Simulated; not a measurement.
Here is the system:

ZrB2:
```cif
data_B4Zr2
_chemical_formula_sum 'Zr2 B4'
_space_group_name_H-M_alt 'P 1'
_space_group_IT_number 1
_cell_length_a 3.05063
_cell_length_b 3.05063
_cell_length_c 8.50406
_cell_angle_alpha 90.000
_cell_angle_beta 90.000
_cell_angle_gamma 120.000
loop_
_space_group_symop_operation_xyz
  'x, y, z'
loop_
_atom_site_label
_atom_site_type_symbol
_atom_site_fract_x
_atom_site_fract_y
_atom_site_fract_z
_atom_site_occupancy
Zr1 Zr 0.66667 0.33333 0.75000 1
Zr2 Zr 0.33333 0.66667 0.25000 1
B1 B 0.66667 0.33333 0.47233 1
B2 B 0.33333 0.66667 0.52767 1
B3 B 0.33333 0.66667 0.97233 1
B4 B 0.66667 0.33333 0.02767 1
```

This is the PBEsol-relaxed structure.

All from plane-wave PAW PBEsol, unless another level is named. Estimate the electronic character.

metallic (no gap).

Predict the formation energy from the elements (no fitted shifts).

-167 meV/atom.

Next, the density of states at the Fermi level?

0.54 states/eV per atom (mean over ±0.08 eV).

Space group P6_3/mmc. The start of the workflow was typed in or built on a structure type; neither database checked (COD, Materials Project) lists it. It is not the phase usual at ambient conditions (space group No. 191). The PBEsol relaxation kept the symmetry of its start; whether a distortion lowers the energy is not shown. The run is not spin-polarised. The references are the lowest solids computed at this level, not always the standard phases. Scalar-relativistic: spin–orbit coupling is off unless named, which matters more the heavier the elements.

Potentials: the earlier of the program's two PAW sets. The files were generated under PBE; for other functionals the program regenerates the frozen cores, and for LDA and PBEsol the local potential too.
